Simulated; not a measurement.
HgO:
```
HgO
1.0
    3.80886     0.00000     0.00000
   -1.90443     3.29857     0.00000
    0.00000     0.00000     9.01199
Hg O
3 3
Direct
  0.79231   0.00000   0.66667
  0.00000   0.79231   0.33333
  0.20769   0.20769   0.00000
  0.41468   0.00000   0.16667
  0.00000   0.41468   0.83333
  0.58532   0.58532   0.50000
```

This is the PBE-relaxed structure. Tensor components refer to the Cartesian frame of this cell.

**Question.** All from PBE in a plane-wave PAW code, unless another level is named. Give the band gap.

**Answer.** 1.62 eV (indirect).

**Question.** Predict the valence-band maximum.

**Answer.** off the standard path, at k = (0.000, 0.177, 0.417).

**Question.** Give the conduction-band minimum.

**Answer.** at Γ.

Space group P3_221. The cell is a constructed one: a structure type filled with these elements; the Crystallography Open Database copy checked does not list it. COD files the formula under space group No. 44, 62, so this cell is another polymorph or a model. Whether it is the stable phase at ambient conditions was not checked. The cell was relaxed with PBE under the symmetry of its start; its stability against distortions is not shown here. The volume moved by 40 % from the start of the relaxation. A crystal of weakly bound chains computed without a dispersion correction: the cell and the soft elastic constants depend strongly on that. Spin–orbit coupling is left out wherever it is not named.

Potentials: the later of the program's two PAW sets.
